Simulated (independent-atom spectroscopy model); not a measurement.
Calculated: angle-resolved photoelectron peak ratio of a uniform film on a substrate, with effective attenuation lengths from TPP-2M inelastic mean free paths (nominal band gaps) corrected for elastic scattering by the single-scattering albedo, Dirac-Hartree-Slater cross sections, magic-angle geometry in the dipole approximation. Angles are from the surface normal. Film V (6.09 g/cm³) on GaAs (5.32 g/cm³), photon energy 9251.7 eV, peaks V 1s (film) and As 2s (substrate).

Attenuation lengths: 4.90 nm for the film peak in the film, 9.21 nm for the substrate peak in the film and 11.0 nm in the substrate.

Question: The model is R = R∞·[1 − exp(−d/(L_f cos θ))]/exp(−d/(L_s cos θ)), with L_f and L_s the lengths of the film and substrate peaks in the film, and R∞ = 6.288 the ratio of the two bulk signals. How thick is the film?

| emission angle (°) | film/substrate ratio |
| --- | --- |
| 0 | 7.71 |
| 10 | 7.85 |
| 20 | 8.28 |
| 30 | 9.11 |
| 40 | 10.5 |
| 45 | 11.6 |
| 50 | 13.1 |
| 55 | 15.3 |

Answer: d = 5.5 nm. At normal emission 1 − exp(−d/L_f) = 0.675 and exp(−d/L_s) = 0.550, which gives R ≈ 7.71.
